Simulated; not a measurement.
How far is this SiSnTe3 from the hull?

Theory: DFT PBE, scalar-relativistic, plane waves, PAW. Settings: cutoff 420 eV, Γ-centred meshes spaced at most about 0.3 Å⁻¹, and about 0.25 Å⁻¹ or finer for metals (2π included), Gaussian smearing. No spin polarisation.

Energies over the elements count from the elements' standard structures at the same level, with no fitted energy shifts. The references include grey tin.

Temperature and zero-point effects are left out. No dispersion correction is applied, so the spacing and binding between layers, chains or molecules are poorly described (SiSnTe3 P4mm). These runs have no spin–orbit coupling, which can matter for Te. The reference form of Te is held partly by dispersion forces, which this level lacks.

The competitors are the elements and 7 reference phases of this chemical system (from databases or known types: Si3Sn, Si7Sn, SiTe, SiTe2, Sn3Te, SnTe, SnTe3), relaxed at the same level; other known phases may be missing.

The candidate was reached from: PrBPt3 type (P4mm).

```cif
data_structure
_symmetry_space_group_name_H-M 'P 1'
_symmetry_Int_Tables_number 1
_cell_length_a 5.0894
_cell_length_b 5.0894
_cell_length_c 7.2293
_cell_angle_alpha 90.000
_cell_angle_beta 90.000
_cell_angle_gamma 90.000
_cell_volume 187.25
loop_
_atom_site_label
_atom_site_type_symbol
_atom_site_fract_x
_atom_site_fract_y
_atom_site_fract_z
_atom_site_occupancy
Si1 Si 0.50000 0.50000 0.71839 1
Sn1 Sn 0.00000 0.00000 0.83843 1
Te1 Te 0.00000 0.50000 0.58077 1
Te2 Te 0.50000 0.00000 0.58077 1
Te3 Te 0.50000 0.50000 0.05423 1
```

Task: Where does it stand against these competitors?

Result: Not stable. Its formation energy is 0.080 eV/atom. The lowest competing mixture at this composition is this:

| phase | space group | source | share of atoms | ΔE_f (eV/atom) |
| --- | --- | --- | --- | --- |
| Si | - | element | 0.2000 | -0.0007 |
| Te | - | element | 0.4000 | 0.000 |
| SnTe | Fm-3m (No. 225) | Materials Project | 0.4000 | -0.288 |

The lowest database cell of Si (-0.0007) lies slightly below the reference, hence the non-zero entry.

The mixture lies at -0.115 eV/atom, and the candidate lies 195 meV/atom above it. The candidate matches no cell in the subsets of the Crystallography Open Database and the Materials Project at hand. It is metastable at best. Whether it is a true minimum wasn't tested by phonons.
